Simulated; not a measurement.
PbI2:
```xyz
3
Lattice="4.5940 0.0000 0.0000 -2.2970 3.9786 0.0000 0.0000 0.0000 7.1278" Properties=species:S:1:pos:R:3 pbc="T T T"
Pb     0.0000     0.0000     0.0000
I      0.0000     2.6524     1.8705
I      2.2970     1.3262     5.2573
```

x, y and z are the axes in which the lattice vectors are written.

Task: Give the high-frequency dielectric tensor and the Born effective charge tensors of the independent atoms from DFPT, r²SCAN+D4 (plane waves, PAW).

Result: 
ε∞:
```
6.00  0.00  0.00
0.00  6.00  0.00
0.00  0.00  4.43
```
Z* of atom 1 (Pb), rows: field, columns: displacement, in e:
```
4.08  0.00  0.00
0.00  4.08  0.00
0.00  0.00  1.84
```
Z* of atom 2 (I), rows: field, columns: displacement, in e:
```
-2.04   0.00   0.00
 0.00  -2.04   0.00
 0.00   0.00  -0.92
```

Static charges for comparison (Bader): Pb1 +1.01, I2 -0.50 e. Born charges measure polarisation by displacement and can exceed these by far.

Space group P-3m1 (CdI2 type). The r²SCAN+D4 relaxation kept the symmetry of its start. Spin–orbit coupling is left out wherever it is not named.

Potentials: the later of the program's two PAW sets.
